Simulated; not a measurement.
MgSe (rock salt, Fm-3m), a = 5.466 Å, b = 5.466 Å, c = 5.466 Å, α = 90.00°, β = 90.00°, γ = 90.00°; the cell used has 2 atoms.

This is the HSE06-relaxed structure.

**Question.** All from HSE06 (plane waves, PAW), unless another level is named. Give the gap with spin–orbit coupling.

**Answer.** 2.51 eV (at the special points and the edges found without it).

**Question.** Predict the smallest direct gap on the standard path.

**Answer.** 3.55 eV.

**Question.** And the band gap?

**Answer.** 2.66 eV (indirect).

**Question.** Predict the conduction-band minimum.

**Answer.** at X (3 equivalent valleys).

**Question.** And the valence-band maximum?

**Answer.** at Γ.

Symmetry was held in the HSE06 relaxation. The hybrid was solved on a coarse mesh, the path and, where they were found, the r²SCAN edge points; its band edges are the extreme levels among these. Spin–orbit coupling is left out wherever it is not named.

Potentials: the later of the program's two PAW sets.
